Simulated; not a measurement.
### Question
CoF2 (rutile, P4_2/mnm) is relaxed with the unnamed program at the PBE level (PAW). What lattice parameters of the conventional cell result?

### Answer
a = 4.735 Å, c = 3.214 Å.

These are the values of the symmetrised cell.

### Question
Give the free coordinates with the occupied sites.

### Answer
In one choice of origin and axes:

```
atom  site  symmetry       x       y       z
----  ----  --------  ------  ------  ------
Co      2a      m.mm  0.0000  0.0000  0.0000
F       4g      m.2m  0.1968  0.1968  0.5000
```

### Question
Is it a metal or does it have a gap at this level?

### Answer
A gap of 0.56 eV, indirect.

The first step of the workflow began from a Materials Project structure, measured or hypothetical; the Crystallography Open Database files this formula in space group No. 136, but the cells were not matched. Its standing as an ambient phase is unchecked. Symmetry was held in the PBE relaxation, as lowered by the spin order; whether a distortion lowers the energy is not shown. Spin order of the final state: antiferromagnetic, chosen from 5 collinear starts compared on coarse meshes (ties went to the first, and starts can fall back to one state), not a proven ground state. No Hubbard U is applied.

Potentials: the later of the program's two PAW sets.
